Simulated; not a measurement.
## Pressure against volume: LaTl

```
CELL_PARAMETERS angstrom
3.93600 0.00000 0.00000
0.00000 3.93600 0.00000
0.00000 0.00000 3.93600
ATOMIC_POSITIONS crystal
La 0.00000 0.00000 0.00000
Tl 0.50000 0.50000 0.50000
```

The cell is COD entry 1523872, as deposited and not checked against the literature; nothing was relaxed.

No spin–orbit coupling, which matters for the heavy atoms here.

Levels of theory: DFT, PBE, all-electron LAPW, scalar-relativistic; DFT, PBE, PAW with the program's default frozen-core files, scalar-relativistic.

For LAPW: a Γ-centred 10×10×10 k mesh, Fermi–Dirac smearing of 0.05 eV, basis error target 0.25 meV/atom, no spin polarisation. PAW takes a cutoff of 420 eV at this cell. The runs share mesh, smearing and spin set-up. Plane-wave (PAW) pressures include the program's estimate of the Pulay term.

The cell above is scaled evenly, with fractional coordinates and shape held.

```csv
V/V(cell),V (Å³/atom),"P, LAPW (GPa)","P, PAW (GPa)","free energy over the lowest listed, PAW (meV/atom)"
0.9405,28.674,6.29,6.27,55.6
0.9700,29.574,?,?,?
1.0000,30.488,2.30,2.28,8.3
1.0300,31.403,0.70,0.69,0.0
1.0600,32.318,-0.66,-0.67,0.1
```

Question: Fill in the row V/V(cell) = 0.9700.

Answer: P, LAPW (GPa) = 4.16, P, PAW (GPa) = 4.14, free energy over the lowest listed, PAW (meV/atom) = 26.5.

Question: What do Birch–Murnaghan fits to the pressures give?

Answer: LAPW: V0 = 31.86 Å³/atom, B0 = 47 GPa, B0′ = 4.4; PAW: V0 = 31.85 Å³/atom, B0 = 47 GPa, B0′ = 4.4.

PAW's V0 lies -0.04 % from the all-electron value and its B0 0.0 %. Symmetry fixes shape and coordinates here, so this is the relaxed modulus.

Time and hardware: 10 timed runs behind this (inputs of 2 atoms) took 8.9 to 80 s of wall time each (median 34 s), on one thread of Arm Neoverse N1. Launch command: `dft run input.yaml --threads 1 --pin off --max-ram 2048MiB --backend cpu --events-out ev --progress --plain --runs-dir out`. The hosts were shared, and the program was a development build.
